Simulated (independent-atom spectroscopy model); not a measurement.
## GdSe₂: microprobe k-ratios

Material: GdSe₂, density 7.451 g/cm³ (from a DFT-relaxed cell). k-ratios are calculated against notional pure-element standards by Monte Carlo with 8000 tracks; absorption is included, secondary fluorescence is not, and H to Be give no line.

Beam 20 keV at normal incidence, take-off angle 40°.

| line | mass share (%) | k-ratio | k / mass fraction | escaping fraction | mean depth (nm) |
| --- | --- | --- | --- | --- | --- |
| Gd Lα | 49.9 | 0.476 | 0.95 | 0.93 | 320 |
| Se Lα | 50.1 | 0.284 | 0.57 | 0.35 | 400 |

Run: 1.0 s of CPU time on 1 thread of Intel(R) Xeon(R) Processor @ 2.60GHz (shared host), peak memory 0.87 GiB. The time includes the standards where they had not yet been cached.
